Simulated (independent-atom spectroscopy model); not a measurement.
**Tb₂P₇Rh₁₂: ion backscattering**

Material: Tb₂P₇Rh₁₂, density 9.687 g/cm³ (from a DFT-relaxed cell). Calculated for a thin film: kinematic factor at the mean atomic weight, Rutherford cross section in the laboratory frame with L'Ecuyer screening, area = atoms × cross section. Energy loss, isotope splitting and nuclear resonances are left out, resolution is ideal, and atoms about as light as the ion give no peak.

Conditions: 3 MeV ⁷Li ions, scattering angle 170°.

```
energy (keV)  assignment  relative intensity  kinematic factor  cross section (b/sr)
        1201           P                 5.9            0.4005                 0.266
        2288          Rh               100.0            0.7626                  2.62
        2517          Tb                34.8            0.8392                  5.46
```

Task: How do the shares of the listed intensity compare with the atomic fractions?

Result: Rh: 71.1 % of the intensity, 57.1 % of the atoms; Tb: 24.7 % of the intensity, 9.5 % of the atoms; P: 4.2 % of the intensity, 33.3 % of the atoms. The Rutherford cross section grows roughly as Z².
